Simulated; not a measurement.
An elastic tensor (GPa, Voigt order, standard axes) from plane-wave PAW PBEsol:

```
  286    211    211    0.0    0.0    0.0
  211    286    211    0.0    0.0    0.0
  211    211    286    0.0    0.0    0.0
  0.0    0.0    0.0  -27.4    0.0    0.0
  0.0    0.0    0.0    0.0  -27.4    0.0
  0.0    0.0    0.0    0.0    0.0  -27.4
```

Problem. Which compound is it?
A) NbN, rock salt
B) AgI, rock salt
C) MoRu, rock salt
D) MgO, rock salt

Solution. C, MoRu, rock salt

Space group Fm-3m (rock salt). The start of the workflow was typed in or built on a structure type; neither database checked (COD, Materials Project) lists it. Whether it is the stable phase at ambient conditions was not checked. The cell was relaxed with PBEsol under the symmetry of its start. At this level the phase is mechanically unstable. No spin polarisation was allowed. Its formation energy is positive at this level, so the cell may be metastable or incomplete. As this level gives no gap, shear constants depend on the k-mesh and smearing (Fermi–Dirac, 0.1 eV here).

Potentials: the later of the program's two PAW sets.
